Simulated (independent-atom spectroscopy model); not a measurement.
**Electron backscattering and penetration of HfBe₅**

Material: HfBe₅, density 6.101 g/cm³ (from a DFT-relaxed cell). Monte Carlo simulation with 6000 electron tracks, free-atom Dirac elastic cross sections and the Joy-Luo stopping power; no straggling, secondaries or channelling.

Beam tilt 45° from the normal.

| beam (keV) | backscatter coefficient | mean exit energy / beam energy | depth holding 99 % of tracks (nm) | median deposition depth (nm) | radius holding 90 % of exits (nm) |
| --- | --- | --- | --- | --- | --- |
| 3 | 0.43 | 0.73 | 84 | 22 | 44 |
| 10 | 0.47 | 0.76 | 500 | 130 | 290 |
| 30 | 0.51 | 0.78 | 2900 | 770 | 1600 |

Run: 0.67 s of CPU time on 1 thread of Intel(R) Xeon(R) Processor @ 2.60GHz (shared host), peak memory 0.87 GiB.
